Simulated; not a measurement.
An input:

Input:
```yaml
crystal:
  lattice:
    - [2.8498379404, 0.0, 0.0]
    - [-1.4249189702, 2.4680320531, 0.0]
    - [0.0, 0.0, 4.6647102227]
  atoms:
    - { symbol: B, position: [0.3333333333, 0.6666666667, 0.019078013] }
    - { symbol: N, position: [0.3333333333, 0.6666666667, 0.3441991365] }
    - { symbol: Al, position: [0.6666666667, 0.3333333333, 0.5006980313] }
    - { symbol: N, position: [0.6666666667, 0.3333333333, 0.9060248193] }
kpoints:
  mp_grid: { grid: [10, 10, 5] }
basis: { xc_grid: 2 }
hamiltonian:
  xc: pbesol
  pseudopotentials: { paw: { folder: ./paw }, kind: paw }
scf:
  occupations: { method: fixed }
output:
  optics: { e_range: [0.0, 15.0], de: 0.05, sigma: 0.1, bands: { spectra_wanted_up_to: 12 eV } }
```

Task: How many symmetry operations and irreducible k-points will the run report?

Result: 6 operations, 58 of 500 k-points.

Task: With a cutoff of 420 eV, how many plane waves at Γ?

Result: 627.

It took around 30 core-seconds (rough) on shared server cores.

Space group P3m1. The start of the workflow was typed in or built on a structure type; neither database checked (COD, Materials Project) lists it. Its standing as an ambient phase is unchecked. Symmetry was held in the PBEsol relaxation; its stability against distortions is not shown here.

Potentials: the earlier of the program's two PAW sets. The files were generated under PBE; for other functionals the program regenerates the frozen cores, and for LDA and PBEsol the local potential too.

The program is a plane-wave DFT code.
